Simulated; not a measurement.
An input:

Input:
```yaml
crystal:
  lattice:
    - [3.12, -2.24, 0.0]
    - [3.12, 2.24, 0.0]
    - [0.0, 0.0, 8.26]
  atoms:
    - { symbol: Cl, position: [0.63, 0.37, 0.4] }
    - { symbol: Cl, position: [0.87, 0.13, 0.9] }
    - { symbol: Cl, position: [0.13, 0.87, 0.1] }
    - { symbol: Cl, position: [0.37, 0.63, 0.6] }
kpoints:
  mp_grid: { grid: [7, 7, 3] }
basis: { xc_grid: 2 }
hamiltonian:
  xc: lda
  pseudopotentials: { paw: { folder: ./paw }, kind: paw }
scf:
  occupations: { method: gaussian, width: 0.05 }
relax:
  f_tol: 0.02
  max_steps: 150
  cell: {}
output: { eigenvalues: true }
```

### Question
How many symmetry operations and irreducible k-points will the run report?

### Answer
8 operations, 32 of 147 k-points.

### Question
With a cutoff of 420 eV, how many plane waves at Γ?

### Answer
2287.

It took around 30 core-seconds (rough) on shared server cores.

Space group Cmce (molecular I2 type). The LDA relaxation kept the symmetry of its start. The substance is a gas or liquid at ambient conditions; this is its low-temperature solid. A crystal of weakly bound units computed without a dispersion correction: the cell and the soft elastic constants depend strongly on that.

Potentials: the earlier of the program's two PAW sets. The files were generated under PBE; for other functionals the program regenerates the frozen cores, and for LDA and PBEsol the local potential too.

The program is a plane-wave DFT code.
